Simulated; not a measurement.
Starting cell, hypothetical Sc (diamond):

```
CELL_PARAMETERS angstrom
      0.00000     6.25779     6.25779
      3.12890     3.12890     6.25779
      3.12890     3.12890     0.00000
ATOMIC_POSITIONS crystal
  Sc 0.00000 0.25000 0.25000
  Sc 0.50000 0.25000 0.25000
  Sc 0.00000 0.00000 0.00000
  Sc 0.50000 0.00000 0.00000
```

The atoms move by Q₁u₁ + Q₂u₂, where u₁ and u₂ are phonon patterns at X = (0.5, 0.5, 0.0) with harmonic wavenumbers 163i cm⁻¹ and 163i cm⁻¹; the cell is fixed. The undisplaced cell, held in its symmetry, isn't the lowest point of the map. (q is in reciprocal vectors of the primitive cell; the cell shown is doubled to hold the pattern.)

| atom | u₁ | u₂ |
|---|---|---|
| Sc1 | (0.993, 0.122, 0.000) | (0.122, -0.993, 0.000) |
| Sc2 | (-0.993, -0.122, 0.000) | (-0.122, 0.993, 0.000) |
| Sc3 | (0.122, 0.993, 0.000) | (-0.993, 0.122, 0.000) |
| Sc4 | (-0.122, -0.993, 0.000) | (0.993, -0.122, 0.000) |

Computed with PBEsol (plane waves to 420 eV, PAW, scalar-relativistic). k mesh 10×10×10 (Γ-centred), Fermi-Dirac smearing 0.05 eV. Energies are smeared free energies. With partly filled bands, energies and forces of such displacements shift with the k mesh and the smearing. Sc is run without spin polarisation. Sc was placed on the diamond prototype; in this space group it isn't among the measured cells at hand, so it is a hypothetical phase, unless it forms under other conditions; the measured ambient cells at hand have space group No. 194. Sc was relaxed with its symmetry unable to fall. ΔE is measured from the undisplaced structure. Axes are in Å.

The scan covers Q₁ from -0.594 to 0.594 Å in 7 points and Q₂ from -0.594 to 0.594 Å in 7 points.

What are the sign and size of the Q₁²Q₂² coupling?

10 eV/Å⁴: the modes compete.

Which grid point, or set of equal points, is the lowest, and at what ΔE?

Q₁ = -0.594 Å, Q₂ = -0.594 Å; Q₁ = 0.594 Å, Q₂ = -0.594 Å; Q₁ = -0.594 Å, Q₂ = 0.594 Å; Q₁ = 0.594 Å, Q₂ = 0.594 Å (-3954 meV/cell). These are the corners of the scan, so the true minimum may lie farther out and deeper. They also have the largest total displacement on the grid, so they don't show that mixing the two modes is favoured over a longer displacement along one.

(For displaced atoms, the force is minus the slope of the energy, and its curvature is a force constant, which sets phonon frequencies.)
